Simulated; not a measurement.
MnAu:
```yaml
crystal:
  lattice:
    - [0.00000, 3.13774, 3.13774]
    - [3.13774, 0.00000, 3.13774]
    - [3.13774, 3.13774, 0.00000]
  atoms:
    - { symbol: Mn, position: [0.00000, 0.00000, 0.00000] }
    - { symbol: Au, position: [0.25000, 0.25000, 0.25000] }
    - { symbol: Mn, position: [0.50000, 0.50000, 0.50000] }
    - { symbol: Au, position: [0.75000, 0.75000, 0.75000] }
```

Relaxed with PBEsol. The run started spin-polarised and ended antiferromagnetic, with the two Mn atoms of the cell opposite (G-type order). Special points in fractions of this cell's reciprocal vectors: Γ (0.000, 0.000, 0.000); X (0.500, 0.000, 0.500); U (0.625, 0.250, 0.625); K (0.375, 0.375, 0.750); L (0.500, 0.500, 0.500); W (0.500, 0.250, 0.750).

### Question
List the band energies nearest the Fermi level at these points for plane-wave PAW PBEsol.

### Answer
In eV from the Fermi level; about four levels below and three above (degenerate sets whole), none deeper than 8.9 eV; points with the same levels are listed once.

| k | below | above |
|---|---|---|
| Γ ↑ | -2.95 -2.95 -2.06 -2.06 | 0.65 0.65 0.65 |
| X ↑ | -1.62 -0.82 -0.82 -0.13 | 1.18 1.38 1.38 |
| U ↑ | -2.06 -1.95 -1.61 -1.38 | 0.03 0.63 1.34 1.34 |
| L ↑ | -2.27 -2.27 -1.91 -1.91 -1.42 | 0.41 0.41 1.28 |
| W ↑ | -1.61 -1.61 -1.40 -1.40 | 1.11 1.11 1.32 |

Space group Pm-3m (CsCl type). The workflow started from a Materials Project entry (that database holds measured and hypothetical structures alike); the Crystallography Open Database copy checked does not list it. With Mn and Au taken as one species the cell has the higher symmetry Im-3m, so it may be an ordered model of a mixed-site phase. Its standing as an ambient phase is unchecked. Symmetry was held in the PBEsol relaxation, as lowered by the spin order; whether a distortion lowers the energy is not shown. Magnetic state: antiferromagnetic, chosen from 4 collinear starts compared on coarse meshes (ties went to the first, and starts can fall back to one state), not a proven ground state. Point labels and valley counts follow the cell and symmetry of the run, lower than the named group. Spin–orbit coupling is left out wherever it is not named.

Potentials: the later of the program's two PAW sets.
